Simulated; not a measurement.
Input:

Input:
```yaml
crystal:
  lattice:
    - [1.5275052975, -5.1351818065, 0.0]
    - [1.5275052975, 5.1351818065, 0.0]
    - [0.0, 0.0, 4.4793805508]
  atoms:
    - { symbol: Ta, position: [0.6506189609, 0.3493810391, 0.25] }
    - { symbol: W, position: [0.9148078158, 0.0851921842, 0.25] }
    - { symbol: Ta, position: [0.3493810391, 0.6506189609, 0.75] }
    - { symbol: W, position: [0.0851921842, 0.9148078158, 0.75] }
kpoints:
  mp_grid: { grid: [14, 14, 9] }
hamiltonian:
  xc: r2scan
  pseudopotentials: { kind: paw }
scf:
  occupations: { method: gaussian, width: 0.1 }
relax:
  f_tol: 0.002
  max_steps: 60
  cell: { stress_tol: 0.015 }
output: { eigenvalues: true }
```

Output (shortened):

```
Pseudopotential: Ta, paw, valence charge 13
Pseudopotential: W, paw, valence charge 14
Functional definition: r2SCAN
Crystal: 4 atoms, lattice volume = 70.273 Å³
Basis set: ecut = 500 eV, 1795 PW (Γ), exchange–correlation on 160×160×144 points (64 copies of the dense FFT grid, shifted against one another)
Bands: 33, of which v1, the nominal top of the filled ones, is band 27 counted from 1 (26 counted from 0)
Symmetry: 8 space group operations
Space group: Cmcm (ITA 63), of the structure as read, at distance tolerance 4.1e-5 Å
k-points: 285 of 1764
SCF 1 converged in 7 iterations: F = -40680.985430 eV  dr2 = 3.33e-8
relax step   1: F+E_penalty+E_count = -40680.98542989 eV  Δ(F+E_penalty+E_count) = +0.000e0 eV  max|allowed force component| = 3.237e-2 eV/Å  Δτ_max = 0.0000 Å  P = -0.023 GPa  Ω = 70.273 Å³  (7 SCF iters, dr2 threshold 1.00e-7 eV, accepted)
Crystal: 4 atoms, lattice volume = 70.269 Å³
Basis set: ecut = 500 eV, 1799 PW (Γ), exchange–correlation on 160×160×144 points (64 copies of the dense FFT grid, shifted against one another)
SCF 2 converged in 6 iterations: F = -40680.985932 eV  dr2 = 7.51e-8
relax step   2: F+E_penalty+E_count = -40680.98593163 eV  Δ(F+E_penalty+E_count) = -5.017e-4 eV  max|allowed force component| = 3.989e-2 eV/Å  Δτ_max = 0.0134 Å  P = +0.013 GPa  Ω = 70.269 Å³  energy of the carried Pulay correction = +1.872e-6 eV  (6 SCF …
Crystal: 4 atoms, lattice volume = 70.294 Å³
SCF 3 converged in 5 iterations: F = -40680.986464 eV  dr2 = 6.88e-8
relax step   3: F+E_penalty+E_count = -40680.98646361 eV  Δ(F+E_penalty+E_count) = -5.320e-4 eV  max|allowed force component| = 7.608e-3 eV/Å  Δτ_max = 0.0023 Å  P = -0.036 GPa  Ω = 70.294 Å³  energy of the carried Pulay correction = -9.709e-6 eV  (5 SCF …
Crystal: 4 atoms, lattice volume = 70.264 Å³
Basis set: ecut = 500 eV, 1791 PW (Γ), exchange–correlation on 160×160×144 points (64 copies of the dense FFT grid, shifted against one another)
SCF 4 converged in 6 iterations: F = -40680.986736 eV  dr2 = 1.63e-8
relax step   4: F+E_penalty+E_count = -40680.98673622 eV  Δ(F+E_penalty+E_count) = -2.726e-4 eV  max|allowed force component| = 1.387e-3 eV/Å  Δτ_max = 0.0050 Å  P = +0.100 GPa  Ω = 70.264 Å³  energy of the carried Pulay correction = +4.116e-6 eV  (6 SCF …
Crystal: 4 atoms, lattice volume = 70.346 Å³
SCF 5 converged in 5 iterations: F = -40680.986686 eV  dr2 = 7.09e-9
relax step   5: F+E_penalty+E_count = -40680.98668588 eV  Δ(F+E_penalty+E_count) = +5.035e-5 eV  max|allowed force component| = 3.444e-3 eV/Å  Δτ_max = 0.0004 Å  P = -0.185 GPa  Ω = 70.346 Å³  energy of the carried Pulay correction = -3.326e-5 eV  (5 SCF …
Crystal: 4 atoms, lattice volume = 70.287 Å³
SCF 6 converged in 8 iterations: F = -40680.986750 eV  dr2 = 8.01e-13
relax step   6: F+E_penalty+E_count = -40680.98675037 eV  Δ(F+E_penalty+E_count) = -1.414e-5 eV  max|allowed force component| = 2.901e-3 eV/Å  Δτ_max = 0.0009 Å  P = +0.000 GPa  Ω = 70.287 Å³  energy of the carried Pulay correction = -6.441e-6 eV  (8 SCF iters, accepted)
Crystal: 4 atoms, lattice volume = 70.288 Å³
SCF 7 converged in 5 iterations: F = -40680.986751 eV  dr2 = 1.60e-10
relax step   7: F+E_penalty+E_count = -40680.98675089 eV  Δ(F+E_penalty+E_count) = -5.191e-7 eV  max|allowed force component| = 2.185e-4 eV/Å  Δτ_max = 0.0001 Å  P = -0.008 GPa  Ω = 70.288 Å³  energy of the carried Pulay correction = -6.898e-6 eV  (5 SCF …
Crystal: 4 atoms, lattice volume = 70.288 Å³
SCF 8 converged in 6 iterations: F = -40680.986744 eV  dr2 = 5.59e-13
relax step   8: F+E_penalty+E_count = -40680.98674446 eV  Δ(F+E_penalty+E_count) = +6.426e-6 eV  max|allowed force component| = 2.145e-4 eV/Å  Δτ_max = 0.0000 Å  P = -0.008 GPa  Ω = 70.288 Å³  stress off target by 1.01e-2 GPa  SCF on the basis re-selected at …
SCF converged after 6 iterations
Stability not checked: this state was not tested for a lower state beside it, because too few of the mixer's solves of this state at the end of the SCF gave a …
Free energy (F): -40680.986744 eV
Harris-Foulkes:  -40680.986744 eV  (|F-HF|=4.37e-11)
Internal energy: -40680.968227 eV  (E = F + TS)
E sigma→0 (E₀):  -40680.977486 eV
Entropy (-TS):   -0.018517 eV (-4.629 meV/atom)
Fermi energy:    19.521627 eV
--- Per-component energies (eV) ---
  E_band       = -472.833776
  E_kinetic    = 1634.984690
  E_local      = -2517.281316  (includes V_loc(G=0)·N_el)
  E_nonlocal   = 36.007746
  E_hartree    = 897.185351
  E_xc         = -905.376811
  E_vxc        = -962.463956  (∫ρ·V_xc dr)
  E_paw        = -34033.053967  (= ΣΔE_a)
  E_vpaw       = -508.114173  (= ΣTr[D̂ρ^β])
  E_aug_tail   = 0.000064  (compensation charges beyond the density's cutoff)
  E_vtau       = 49.662460  (kinetic-family band-sum trace: ∫τ·v_τ [+ j·A + Jᵃ·Aᵃ] dr)
  E_ewald      = -5790.745526
  E_core_change = -2.688458  (= ΣΔE_core)
  E_smearing   = -0.018517  (= −TS)
  E_closure    =  0.000000  (closes the sum)
  Σ components = -40680.986744   (vs F -40680.986744, Δ=0.00e0)
--- Forces (eV/Å), atoms counted from 1 ---
  atom   1  Ta     0.00000000    -0.00021451     0.00000000
  atom   2  W      0.00000000     0.00012904     0.00000000
  atom   3  Ta     0.00000000     0.00021451     0.00000000
  atom   4  W      0.00000000    -0.00012904     0.00000000
  max |Σ_I F_I| component: 0.00e0 eV/Å
--- Stress (GPa, compression-positive) ---
       -0.007723       0.000000       0.000000
        0.000000      -0.010071       0.000000
        0.000000       0.000000      -0.006625
  P = ⅓ Tr σ = -0.0081 GPa (-0.081 kbar)
--- Band table (eV; the first three rows and the last of 285) ---
  k-point 0: bands = ["-55.7319", "-55.6908", "-49.7371", "-49.7279", "-19.6254", "-19.6110", "-19.3993", "-19.2506", "-19.1963", "-19.1775", "-15.6194", "-15.5899", "-15.5200", "-15.4993", "-15.4473", "-15.3988", "10.5690", "14.3142", "14.8359", "15.3050", …
  k-point 1: bands = ["-55.7306", "-55.6920", "-49.7370", "-49.7283", "-19.6313", "-19.6092", "-19.3905", "-19.2476", "-19.1893", "-19.1789", "-15.6154", "-15.6002", "-15.5181", "-15.5135", "-15.4475", "-15.4019", "10.7227", "14.3087", "14.5939", "15.6505", …
  k-point 2: bands = ["-55.7270", "-55.6955", "-49.7365", "-49.7294", "-19.6434", "-19.6099", "-19.3601", "-19.2392", "-19.1831", "-19.1769", "-15.6219", "-15.6044", "-15.5496", "-15.5185", "-15.4473", "-15.4101", "11.1677", "14.2620", "14.4157", "15.7566", …
  k-point 284: bands = ["-55.7142", "-55.7073", "-49.7349", "-49.7333", "-19.5850", "-19.5800", "-19.2395", "-19.2163", "-19.2015", "-19.2004", "-15.7309", "-15.7159", "-15.5707", "-15.5656", "-15.4339", "-15.4314", "14.0664", "14.3058", "14.7817", "14.9905", …
--- Relaxed structure (7 steps of the walk, 6 accepted, 1 SCFs on fresh bases) ---
  F+E_penalty+E_count = -40680.98674446 eV   max|allowed force component| = 2.145e-4 eV/Å   (the final SCF, on the basis selected at the relaxed cell)
  cell:  # Å, volume = 70.2879 Å³
    - [1.525937645290684, -5.107648963371475, 0.0]
    - [1.525937645290684, 5.107648963371475, 0.0]
    - [0.0, 0.0, 4.509131520617612]
  atoms:
    - { symbol: Ta, position: [0.6488275893013853, 0.3511724106986147, 0.25] }
    - { symbol: W, position: [0.9141339757366804, 0.08586602426331952, 0.25] }
    - { symbol: Ta, position: [0.3511724106986147, 0.6488275893013853, 0.7500000000000001] }
    - { symbol: W, position: [0.08586602426331952, 0.9141339757366804, 0.7500000000000001] }
```

Cost: about 11 core-minutes (a rough figure) on shared cores.

The start of the workflow was typed in or built on a structure type; neither database checked (COD, Materials Project) lists it. Its standing as an ambient phase is unchecked. The r²SCAN relaxation kept the symmetry of its start; whether a distortion lowers the energy is not shown. The run is not spin-polarised. Its formation energy is positive at this level, so the cell may be metastable or incomplete. Spin–orbit coupling is left out wherever it is not named.

Potentials: the later of the program's two PAW sets.

The program is a plane-wave DFT code.
